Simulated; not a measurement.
All cells below were computed with r2SCAN (plane-wave PAW, no spin polarisation, atoms fixed as given).

Problem. Which of them gave these results: no gap, pressure -0.8 GPa, largest force 1.43 eV/Å, largest positive Bader charge +0.72 e?
A.
CsCdCl3 (500 eV, 5×5×5 mesh on the cell that ran, as a rule the primitive one, fermi-dirac 0.0191 eV)
Space group Pm-3m (No. 221). a = 5.470 Å, b = 5.470 Å, c = 5.470 Å, α = 90.00°, β = 90.00°, γ = 90.00°
```tsv
atom	site	symmetry	x	y	z
Cs	1a	m-3m	0.0000	0.0000	0.0000
Cd	1b	m-3m	0.5000	0.5000	0.5000
Cl	3c	4/mm.m	0.0000	0.5000	0.5000
```
B.
Na (500 eV, 13×13×13 mesh on the cell that ran, as a rule the primitive one, fermi-dirac 0.0382 eV)
Space group Fm-3m (No. 225). a = 4.448 Å, b = 4.448 Å, c = 4.448 Å, α = 90.00°, β = 90.00°, γ = 90.00°
```json
{"atom": "Na", "site": "4a", "symmetry": "m-3m", "x": "0.0000", "y": "0.0000", "z": "0.0000"}
```
C.
Sn4As3 (500 eV, 8×8×8 mesh on the cell that ran, as a rule the primitive one, gaussian 0.224 eV)
```cif
data_structure
_symmetry_space_group_name_H-M 'R-3m:H'
_symmetry_Int_Tables_number 166
_cell_length_a 4.0938
_cell_length_b 4.0938
_cell_length_c 36.0942
_cell_angle_alpha 90.000
_cell_angle_beta 90.000
_cell_angle_gamma 120.000
_cell_volume 523.88
loop_
_atom_site_label
_atom_site_type_symbol
_atom_site_symmetry_multiplicity
_atom_site_Wyckoff_symbol
_atom_site_fract_x
_atom_site_fract_y
_atom_site_fract_z
_atom_site_occupancy
As1 As 3 a 0.00000 0.00000 0.00000 1
Sn1 Sn 6 c 0.00000 0.00000 0.14290 1
Sn2 Sn 6 c 0.00000 0.00000 0.28570 1
As2 As 6 c 0.33333 0.66667 0.09527 1
```

Solution. C. The others gave Na: no gap, 11.1 GPa; CsCdCl3: gap 2.22 eV, -3.2 GPa.

Origins: Na, a known structure type with other elements, at an estimated volume; Sn4As3, a database entry at a rescaled volume; CsCdCl3, a known structure type with other elements, at an estimated volume. Caveats for one or more cells: wide smearing.

Time and hardware: 3 timed runs behind this took 8 to 86 s of wall time each, on one thread (processor not recorded). The program was a development build.
